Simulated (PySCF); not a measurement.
A molecule has these computed properties:

- dipole moment (PBE0/def2-TZVPD, PySCF; gas phase, geometry r2SCAN-D4/def2-TZVP) = 2.75 D
- orbital gap (PBE0/def2-TZVPD, PySCF; gas phase, geometry r2SCAN-D4/def2-TZVP) = 3.96 eV
- mean static polarisability (B3LYP/def2-TZVPD, PySCF; gas phase, geometry r2SCAN-D4/def2-TZVP) = 59.6 bohr³
- highest occupied level (B3LYP/def2-TZVPD, PySCF; gas phase, geometry r2SCAN-D4/def2-TZVP) = -6.90 eV
- orbital gap (B3LYP/def2-TZVPD, PySCF; gas phase, geometry r2SCAN-D4/def2-TZVP) = 3.56 eV
- highest occupied level (PBE0/def2-TZVPD, PySCF; gas phase, geometry r2SCAN-D4/def2-TZVP) = -7.05 eV
- dipole moment (B3LYP/def2-TZVPD, PySCF; gas phase, geometry r2SCAN-D4/def2-TZVP) = 2.79 D
- mean static polarisability (PBE0/def2-TZVPD, PySCF; gas phase, geometry r2SCAN-D4/def2-TZVP) = 59.4 bohr³

**Question.** To which candidate do these values belong?
(A) CaCl+ (SMILES [Cl][Ca+])
(B) HClSn (SMILES [Cl][SnH])
(C) H3FSn (SMILES [F][SnH3])
(D) Cl3Sn+ (SMILES [Cl][Sn+]([Cl])[Cl])

**Answer.** B, HClSn (SMILES [Cl][SnH]). The others differ: CaCl+ (SMILES [Cl][Ca+]) has mean static polarisability 29.0 bohr³ (PBE0/def2-TZVPD, PySCF; gas phase, geometry PBE-D3(BJ)/def2-TZVPD) and highest occupied level -13.02 eV (PBE0/def2-TZVPD, PySCF; gas phase, geometry PBE-D3(BJ)/def2-TZVPD); H3FSn (SMILES [F][SnH3]) has orbital gap 8.47 eV (PBE0/def2-TZVPD, PySCF; gas phase, geometry B3LYP-D3(BJ)/def2-TZVP) and mean static polarisability 41.0 bohr³ (PBE0/def2-TZVPD, PySCF; gas phase, geometry B3LYP-D3(BJ)/def2-TZVP); Cl3Sn+ (SMILES [Cl][Sn+]([Cl])[Cl]) has highest occupied level -15.15 eV (PBE0/def2-TZVPD, PySCF; gas phase, geometry PBE0-D3(BJ)/def2-SVP) and orbital gap 5.49 eV (PBE0/def2-TZVPD, PySCF; gas phase, geometry PBE0-D3(BJ)/def2-SVP).
